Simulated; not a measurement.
# From formation energies to a reaction energy: RbBr3

These are results of DFT PBE, scalar-relativistic, plane waves, PAW, not measurements. All cells share a 420 eV cutoff and Γ-centred k meshes spaced at most about 0.3 Å⁻¹ (about 0.25 or finer for metals, 2π included). No spin polarisation.

Energies over the elements count from the elements' standard structures at the same level, with no fitted energy shifts. The references include crystalline Br.

All energies are static (0 K, no zero-point motion). A magnetic state wasn't ruled out in cells without spin, among them RbBr3 Fm-3m. The reference form of Br is held partly by dispersion forces, which this level lacks.

A trial structure of RbBr3 (reached from: Tc3Ge type (Fm-3m); relaxed: space group Fm-3m (No. 225), a = 8.206 Å) has a formation energy of -0.473 eV/atom. At its composition the lowest mixture among the elements and 2 reference phases computed alike (others may be missing) consists of these:

```json
{"phase": "Br2 (solid)", "source": "element", "ΔE_f (eV/atom)": "0.000"}
{"phase": "RbBr (Fm-3m)", "source": "textbook type", "ΔE_f (eV/atom)": "-1.770"}
```

Question: Write the balanced decomposition and find its energy per atom, per formula unit and per mole of formula units.

Answer: Balancing Rb and Br gives RbBr3 → Br2 + RbBr. The left side holds 4 atoms, and the products take 2/4 (Br2) and 2/4 (RbBr) of them. The mixture therefore lies at 2/4 × (0.000) + 2/4 × (-1.770) = -0.885 eV/atom. The reaction energy is -0.885 − (-0.473) = -0.412 eV/atom. Times 4 atoms that is -1.648 eV per RbBr3, and times 96.485 it is -159 kJ per mole of RbBr3. Decomposition is downhill, so the trial structure is unstable against this mixture.
